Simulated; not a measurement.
Monolayer YAs4Si2 (MA2Z4 (octahedral core, outer Z over the far inner Z)-type, P-3m1 in the vacuum cell, 7 atoms) under equal strain ε along x and y, atoms relaxed, r²SCAN+D4 (plane waves, PAW). Strained cells keep size and symmetry, so buckling is not allowed; words on stability below refer to the unstrained layer.

```
ε (%)  tension xx (N/m)
-----  ----------------
-4                -8.85
-2                -4.10
0                  0.01
2                     ?
4                  6.28
```

Task: Fit the shown tensions and predict the withheld one.

Result: A parabola gives σ = 0.01 + 189.1ε + (-809)ε² N/m, whose slope estimates C11 + C12. At ε = 0.02 that is 3.47 N/m. The run itself gave 3.45 N/m.

The layer was typed in or built on a layer type; whether it exists free-standing was not checked. The r²SCAN+D4 relaxation kept the symmetry of its start; its stability against distortions is not shown here. The workflow began spin-polarised and lost its moments.

Potentials: the later of the program's two PAW sets.
